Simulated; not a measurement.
KF (rock salt, space group No. 225) under volume change, DFT-r²SCAN with PAW potentials, scaled uniformly.

| V (Å³/atom) | E − E(relaxed) (meV/atom) | P (GPa) | gap on the k-mesh (eV) |
|---|---|---|---|
| 17.111 | 20.2 | 4.20 | 7.45 |
| 17.675 | 8.4 | 2.54 | 7.26 |
| 18.239 | 2.0 | 1.16 | 7.08 |
| 18.803 | 0.0 | 0.00 | 6.91 |
| 19.367 | 1.8 | -0.97 | 6.75 |
| 19.931 | 6.7 | -1.78 | 6.60 |
| 20.496 | 14.2 | -2.46 | 6.46 |

What does a third-order Birch–Murnaghan fit give for V₀, B₀ and B′?

V₀ = 18.80 Å³/atom, B₀ = 35.3 GPa, B′ = 4.9.

How does the gap respond to pressure near equilibrium?

dE_g/d ln V ≈ -5.4 eV, so dE_g/dP = −(dE_g/d ln V)/B₀ ≈ 150 meV/GPa (for the gap sampled on this mesh).

Space group Fm-3m (rock salt). The cell was relaxed with r²SCAN under the symmetry of its start; phonons on a q-mesh show no instability.

Potentials: the later of the program's two PAW sets.
